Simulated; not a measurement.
Level of theory: DFT PBEsol, scalar-relativistic, plane waves, PAW.

Plane waves to 420 eV, a k mesh through Γ of 14×14×14 on the computed 2-atom cell and Gaussian smearing (0.10 eV); no spin polarisation.

Structure with the computed forces (eV/Å) in the last three columns:

```xyz
2
Lattice="1.8878 1.0899 4.2207 -1.3260 1.0165 4.0308 0.2173 -1.6567 4.0308" Properties=species:S:1:pos:R:3:forces:R:3 pbc="T T T" pressure_GPa=6.46
In    0.3802    0.2195    6.1661    0.3730    0.2150   -0.7210
Pt    0.0094    0.0054   -0.0250   -0.3730   -0.2150    0.7210
```

Stress tensor (GPa, compression positive):

```
  6.35   4.43 -10.56
  4.43   1.23  -6.09
-10.56  -6.09  11.80
```

Spin–orbit coupling is left out, which can shift energies with elements as heavy as these.

The PBEsol single point behind this (2 atoms in its input) took 65 s of wall time on one thread (processor not recorded). The program was a development build.
